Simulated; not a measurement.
TiSiB in space group Cmcm (No. 63; Si on 4c, B on 4c, Ti on 4c), PBEsol in a plane-wave PAW code, all energies at zero smearing, with the estimated change up to a 700 eV cutoff added, with one set of potentials and settings (totals compare only within such a set). Cell of 6 atoms (2 Si, 2 B, 2 Ti): -6500.722 eV.

```json
[
 {"element": "Si", "reference phase": "Fd-3m, 2 atoms in the cell", "E (eV/atom)": "-621.4938"},
 {"element": "B", "reference phase": "R-3m, 12 atoms in the cell", "E (eV/atom)": "-152.6704"},
 {"element": "Ti", "reference phase": "P6/mmm, 3 atoms in the cell", "E (eV/atom)": "-2473.9163"}
]
```

Formation energy per atom, worked out: (-6500.722 − 2×(-621.4938) − 2×(-152.6704) − 2×(-2473.9163))/6 = -0.760 eV/atom (-73 kJ per mol of atoms), at 0 K, without zero-point energy or fitted corrections.

The start of the workflow was typed in or built on a structure type; neither database checked (COD, Materials Project) lists it. Its standing as an ambient phase is unchecked. The PBEsol relaxation kept the symmetry of its start; whether a distortion lowers the energy is not shown. No spin polarisation was allowed. The references are the lowest solids computed at this level, not always the standard phases.

Potentials: the earlier of the program's two PAW sets. The files were generated under PBE; for other functionals the program regenerates the frozen cores, and for LDA and PBEsol the local potential too.
